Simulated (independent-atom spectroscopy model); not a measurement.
**X-ray reflectivity of Nb / AlAs / InP**

Model calculation of the specular X-ray reflectivity by Parratt recursion with Névot-Croce roughness and Henke factors; no beam divergence or background; θ is the grazing angle of incidence, not 2θ. Photon energy 8047.8 eV; layers from the top.

```csv
layer,density (g/cm³),thickness (nm),roughness of its top (nm)
Nb,8.52,3.25,0.83
AlAs,3.25,1.91,0.64
InP,4.81,substrate,0.64
```

(θ (°), log₁₀ R): (0.100, -0.02), (0.150, -0.03), (0.200, -0.04), (0.250, -0.07), (0.300, -0.25), (0.350, -0.74), (0.400, -1.01), (0.450, -1.19), (0.500, -1.34), (0.550, -1.47), (0.600, -1.59), (0.650, -1.72), (0.700, -1.84), (0.750, -1.97), (0.800, -2.11), (0.850, -2.26), (0.900, -2.42), (0.950, -2.59), (1.000, -2.78), (1.050, -2.99), (1.100, -3.23), (1.150, -3.49), (1.200, -3.79), (1.250, -4.14), (1.300, -4.58), (1.350, -5.10), (1.400, -5.43), (1.450, -5.24), (1.500, -5.02), (1.550, -4.90), (1.600, -4.84), (1.650, -4.84), (1.700, -4.87), (1.750, -4.93), (1.800, -5.01), (1.850, -5.12), (1.900, -5.24), (1.950, -5.37), (2.000, -5.52), (2.050, -5.68), (2.100, -5.85), (2.150, -6.03), (2.200, -6.21), (2.250, -6.40), (2.300, -6.59), (2.350, -6.77), (2.400, -6.96), (2.450, -7.14), (2.500, -7.31), (2.550, -7.48), (2.600, -7.63), (2.650, -7.76), (2.700, -7.87), (2.750, -7.97), (2.800, -8.04), (2.850, -8.11), (2.900, -8.18), (2.950, -8.25), (3.000, -8.32), (3.050, -8.41)

The reflectivity stays below one half from 0.35° on. Away from its ends the grid shows 1 minimum deeper than 0.02 in log₁₀ R, and log₁₀ R is -8.4 at 3.05°.
